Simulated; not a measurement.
BeF₂:
```xyz
9
Lattice="4.6816 0.0000 0.0000 -2.3408 4.0544 0.0000 0.0000 0.0000 5.1404" Properties=species:S:1:pos:R:3 pbc="T T T"
Be     2.1679     0.0000     1.7135
Be    -1.0839     1.8774     3.4270
Be     1.2569     2.1769     0.0000
F      1.2794     1.1301     1.1444
F      3.0632     0.5429     2.8579
F      2.6798     2.3814     4.5714
F      0.3390     1.6730     3.9960
F     -1.0614     2.9243     2.2825
F      0.7224     3.5115     0.5691
```

Tensor components refer to the Cartesian frame of this cell.

### Question
Give the proper piezoelectric stress tensor with relaxed ions from the unnamed program at the r²SCAN level (PAW).

### Answer
In C/m², rows x, y, z, Voigt columns; mesh uncertainty up to 0.00.
```
 0.08  -0.08   0.00  -0.02   0.00   0.00
 0.00   0.00   0.00   0.00   0.02  -0.08
 0.00   0.00   0.00   0.00   0.00   0.00
```

The elastic tensor of the same run (GPa):

```
49.4   9.8   8.0  -8.7   0.0   0.0
 9.8  49.4   8.0   8.7   0.0   0.0
 8.0   8.0  66.7   0.0   0.0   0.0
-8.7   8.7   0.0  34.4   0.0   0.0
 0.0   0.0   0.0   0.0  34.4  -8.7
 0.0   0.0   0.0   0.0  -8.7  19.8
```

### Question
Convert to strain constants d = e·S.

### Answer
In pC/N:
```
 2.1  -2.1   0.0   0.6   0.0   0.0
 0.0   0.0   0.0   0.0  -0.6  -4.3
 0.0   0.0   0.0   0.0   0.0   0.0
```

Space group P3_121. The workflow started from a Materials Project entry (that database holds measured and hypothetical structures alike); the Crystallography Open Database files this formula in space group No. 152, but the cells were not matched. Its standing as an ambient phase is unchecked. The cell was relaxed with r²SCAN under the symmetry of its start; its stability against distortions is not shown here. Signs of piezoelectric constants follow the polarity of the cell as given.

Potentials: the earlier of the program's two PAW sets. The files were generated under PBE; for other functionals the program regenerates the frozen cores, and for LDA and PBEsol the local potential too.
